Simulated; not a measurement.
B₂O₃:
Space group P3₁21 (No. 152); a = b = 4.344 Å, c = 8.390 Å, α = β = 90.00°, γ = 120.00°

| atom | site | symmetry | x | y | z |
|---|---|---|---|---|---|
| B | 6c | 1 | 0.3974 | 0.1676 | 0.1086 |
| O | 6c | 1 | 0.1439 | 0.5459 | 0.4620 |
| O | 3a | .2. | 0.1598 | 0.1598 | 0.0000 |

Relaxed at zero pressure with r²SCAN (plane waves, PAW).

**Question.** The volume is lowered by 3 % and shape and atoms relax at that volume. What pressure results, and how do the axes share the change?

**Answer.** 1.5 GPa; a -0.5 %, b -0.5 %, c -2.0 %; the energy rises by 1 meV/atom.

**Question.** The gap sampled on the k-mesh is 7.36 eV before. And after?

**Answer.** 7.42 eV.

**Question.** Give the new structure.

**Answer.** 
Space group P3₁21 (No. 152); a = b = 4.322 Å, c = 8.224 Å, α = β = 90.00°, γ = 120.00°

```
atom  site  symmetry       x       y       z
----  ----  --------  ------  ------  ------
B       6c         1  0.3951  0.1601  0.1082
O       6c         1  0.1533  0.5519  0.4614
O       3a       .2.  0.1518  0.1518  0.0000
```

The phase is kept; no other phase was compared at this pressure.

Space group P3_121. The workflow started from a Materials Project entry (that database holds measured and hypothetical structures alike); the Crystallography Open Database files this formula in space group No. 152, but the cells were not matched. Its standing as an ambient phase is unchecked. Symmetry was held in the r²SCAN relaxation; whether a distortion lowers the energy is not shown.

Potentials: the later of the program's two PAW sets.
